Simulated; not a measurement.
Data:

K$_{3}$BrO:
```
CELL_PARAMETERS angstrom
      5.19101     0.00000     0.00000
      0.00000     5.19101     0.00000
      0.00000     0.00000     5.19101
ATOMIC_POSITIONS crystal
  K  0.00000 0.00000 0.50000
  K  0.50000 0.00000 0.00000
  K  0.00000 0.50000 0.00000
  Br 0.50000 0.50000 0.50000
  O  0.00000 0.00000 0.00000
```

This is the r²SCAN-relaxed structure.

**Question.** All from DFT-r²SCAN with PAW potentials, unless another level is named. Give the band gap.

**Answer.** 1.36 eV (direct).

**Question.** Give the electron effective mass with spin–orbit coupling.

**Answer.** 0.39 mₑ (isotropic).

**Question.** Next, the weight of the valence-edge state by species (Voronoi cells)?

**Answer.** O 91 %, K 9 %.

Space group Pm-3m (anti-perovskite). The workflow started from a Materials Project entry (that database holds measured and hypothetical structures alike); the Crystallography Open Database copy checked does not list it. Whether it is the stable phase at ambient conditions was not checked. The r²SCAN relaxation kept the symmetry of its start; its stability against distortions is not shown here. Spin–orbit coupling is left out wherever it is not named.

Potentials: the later of the program's two PAW sets.
